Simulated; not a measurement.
A distorted cell of Mg₂Si (antifluorite type, space group Fm-3m):

```yaml
crystal:
  lattice:
    - [0.00000, 3.16894, 3.16894]
    - [3.16894, 0.00000, 3.16894]
    - [3.16894, 3.16894, 0.00000]
  atoms:
    - { symbol: Si, position: [0.05903, 0.98032, 0.98032] }
    - { symbol: Mg, position: [0.25000, 0.25000, 0.25000] }
    - { symbol: Mg, position: [0.75000, 0.75000, 0.75000] }
```

These are r2SCAN (plane waves to 500 eV, PAW, scalar-relativistic) values and carry that method's errors. k mesh 7×7×7 (Γ-centred), Fermi-Dirac smearing 0.05 eV. Energies are smeared free energies. Compression counts positive. Mg2Si was relaxed with its symmetry unable to fall.

**Question.** Predict the force on every atom, in eV/Å.

**Answer.** 
| atom | Fx | Fy | Fz |
|---|---|---|---|
| Si1 | 0.716 | -0.716 | -0.716 |
| Mg2 | -0.225 | 0.225 | 0.225 |
| Mg3 | -0.492 | 0.492 | 0.492 |

**Question.** Give the stress tensor in GPa and the pressure.

**Answer.** 
```
   0.94    -0.76    -0.76
  -0.76     0.94     0.76
  -0.76     0.76     0.94
```
The pressure, a third of the trace, is 0.94 GPa.

**Question.** In it atom 1 sits (-0.125, 0.125, 0.125) Å away from its relaxed site. What is its energy relative to the relaxed cell?

**Answer.** 128.7 meV/cell.

(For displaced atoms, the force is minus the slope of the energy, and its curvature is a force constant, which sets phonon frequencies.)
